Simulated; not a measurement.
MoS₂:
```cif
data_Mo3S6
_chemical_formula_sum 'Mo3 S6'
_space_group_name_H-M_alt 'R3m :H'
_space_group_IT_number 160
_space_group_name_Hall 'R 3 -2"'
_cell_length_a 3.15310
_cell_length_b 3.15310
_cell_length_c 17.99441
_cell_angle_alpha 90.000
_cell_angle_beta 90.000
_cell_angle_gamma 120.000
loop_
_atom_site_label
_atom_site_type_symbol
_atom_site_symmetry_multiplicity
_atom_site_Wyckoff_symbol
_atom_site_fract_x
_atom_site_fract_y
_atom_site_fract_z
_atom_site_occupancy
Mo1 Mo 3 a 0.00000 0.00000 0.00024 1
S1 S 3 a 0.00000 0.00000 0.57998 1
S2 S 3 a 0.00000 0.00000 0.75376 1
```
(The calculation used a cell of 3 atoms; values per cell refer to that cell.)

Relaxed at zero pressure with PBE+D3(BJ) (plane waves, PAW).

Task: The volume is lowered by 6 % and shape and atoms relax at that volume. What pressure results, and how do the axes share the change?

Result: 3.9 GPa; a -0.9 %, b -0.9 %, c -4.2 %; the energy rises by 11 meV/atom.

Task: The gap sampled on the k-mesh is 0.79 eV before. And after?

Result: 0.52 eV.

Task: Give the new structure.

Result: 
Space group R3m, hexagonal axes (No. 160); a = 3.1238 Å, b = 3.1238 Å, c = 17.2330 Å, α = 90.00°, β = 90.00°, γ = 120.00°

| atom | site | symmetry | x | y | z |
|---|---|---|---|---|---|
| Mo | 3a | 3m | 0.0000 | 0.0000 | 0.0003 |
| S | 3a | 3m | 0.0000 | 0.0000 | 0.5761 |
| S | 3a | 3m | 0.0000 | 0.0000 | 0.7576 |

The phase is kept; no other phase was compared at this pressure.

Symmetry was held in the PBE+D3(BJ) relaxation; of distortions, only those at the zone centre were tested. No spin polarisation was allowed. Spin–orbit coupling is left out wherever it is not named.

Potentials: the later of the program's two PAW sets.
